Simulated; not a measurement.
hypothetical Ru (simple cubic)

```
CELL_PARAMETERS angstrom
      2.51129     0.00000     0.00000
      0.00000     2.51129     0.00000
      0.00000     0.00000     2.51129
ATOMIC_POSITIONS crystal
  Ru 0.00000 0.00000 0.00000
```

The relaxed cell is deformed in two ways at once: its volume V is scaled, and at that volume it is stretched along z (the c axis of the conventional cell) so that c/a changes. Fractional atomic positions are held.

Computed with PBE (plane waves to 420 eV, PAW, scalar-relativistic). k mesh 18×18×18 (Γ-centred), Fermi-Dirac smearing 0.05 eV. Compression counts positive. With partly filled bands, the response to shear is sensitive to the k mesh, so small differences along c/a are uncertain. Ru is run without spin polarisation. Ru was placed on the given prototype; in this space group it isn't among the measured cells at hand, so it is a hypothetical phase, unless it forms under other conditions; the measured ambient cells at hand have space group No. 194. Ru was relaxed with its symmetry unable to fall. The last digit holds for this mesh only.

Changes of σzz (GPa) from the point V/V₀ = 1.000, (c/a)/(c/a)₀ = 1.000 when one coordinate moves alone (two changes are said to add if the coupling is within 5 % of the smaller one, nearly so within 20 %):

```
point                               change
----------------------------------  ------
V/V₀ = 1.000, (c/a)/(c/a)₀ = 0.960    3.84
V/V₀ = 1.000, (c/a)/(c/a)₀ = 0.980    1.77
V/V₀ = 0.920, (c/a)/(c/a)₀ = 1.000   22.40
V/V₀ = 0.960, (c/a)/(c/a)₀ = 1.000    9.92
V/V₀ = 1.040, (c/a)/(c/a)₀ = 1.000   -7.89
V/V₀ = 1.080, (c/a)/(c/a)₀ = 1.000  -14.13
V/V₀ = 1.000, (c/a)/(c/a)₀ = 1.020   -1.83
V/V₀ = 1.000, (c/a)/(c/a)₀ = 1.040   -3.72
```

**Question.** Do the two effects add at V/V₀ = 1.040, (c/a)/(c/a)₀ = 1.020? Give the computed change.

**Answer.** The sum of the single changes is -7.89 + (-1.83) = -9.72; the calculation gives -9.14, so the coupling contributes 0.58 (over 20 % of the smaller single change, not additive).

**Question.** What is the change at V/V₀ = 1.080, (c/a)/(c/a)₀ = 1.020, where both move, and how far is it from the sum?

**Answer.** The sum of the single changes is -14.13 + (-1.83) = -15.96; the calculation gives -14.91, so the coupling contributes 1.05 (over 20 % of the smaller single change, not additive).

**Question.** What is the change at V/V₀ = 1.080, (c/a)/(c/a)₀ = 0.960, where both move, and how far is it from the sum?

**Answer.** The sum of the single changes is -14.13 + (3.84) = -10.29; the calculation gives -12.59, so the coupling contributes -2.30 (over 20 % of the smaller single change, not additive).

(Under strain, the slope of the energy per volume gives the stress and its curvature an elastic modulus.)
